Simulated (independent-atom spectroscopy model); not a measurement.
## Angle-resolved photoemission from 2.5 nm W on GaN

Model calculation of the angle-resolved photoelectron peak ratio of a uniform film on a substrate, with effective attenuation lengths from TPP-2M inelastic mean free paths (nominal band gaps) corrected for elastic scattering by the single-scattering albedo, Dirac-Hartree-Slater cross sections, magic-angle geometry in the dipole approximation. Angles are from the surface normal. Film W (17.78 g/cm³) on GaN (6.15 g/cm³), photon energy 1486.7 eV, peaks W 4d5/2 (film) and Ga 2p3/2 (substrate).

Attenuation lengths: 1.33 nm for the film peak in the film, 0.614 nm for the substrate peak in the film and 0.707 nm in the substrate.

The ratio is R = R∞·[1 − exp(−d/(L_f cos θ))]/exp(−d/(L_s cos θ)), with L_f and L_s the first two lengths and R∞ = 1.124 the ratio of the bulk signals, which holds the third.

```
emission angle (°)  film/substrate ratio
                 0                  55.9
                10                  59.8
                20                  74.0
                30                   110
                40                   209
```
